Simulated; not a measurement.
Values for one crystal, relaxed and computed with DFT-PBEsol with PAW potentials; other levels are named.

| Quantity | Value |
|---|---|
| Volume per atom | 24.88 Å³ |
| Electronic character | metallic (no gap) |
| Highest zone-centre frequency | 141 cm^-1 |
| Formation energy from the elements (no fitted shifts) | -0.11 eV/atom |
| Bulk modulus (Birch–Murnaghan fit) | 63.1 GPa |
| Zone-centre stability | no imaginary mode at Γ |
| Gap with spin–orbit coupling | none (metallic) |

Q: Pick the material that matches.
A. Nb3Sn, Fm-3m (Sn on 4a, Nb on 4b, Nb on 8c)
B. Sn4Au, Ccce (Sn on 16i, Au on 4a)
C. Al2Au, fluorite or antifluorite type
D. Mn3Sn, P-3m1 (Mn on 6i, Sn on 2d)

A: B, Sn4Au, Ccce (Sn on 16i, Au on 4a)

The first step of the workflow began from a Materials Project structure, measured or hypothetical; the Crystallography Open Database copy checked does not list it. COD files the formula under space group No. 41. Whether it is the stable phase at ambient conditions was not checked. The PBEsol relaxation kept the symmetry of its start. As this level gives no gap, phonon frequencies hold no LO–TO term and depend on the k-mesh and smearing (Fermi–Dirac, 0.1 eV here). The references are the lowest solids computed at this level, not always the standard phases. Scalar-relativistic: spin–orbit coupling is off unless named, which matters more the heavier the elements.

Potentials: the earlier of the program's two PAW sets. The files were generated under PBE; for other functionals the program regenerates the frozen cores, and for LDA and PBEsol the local potential too.
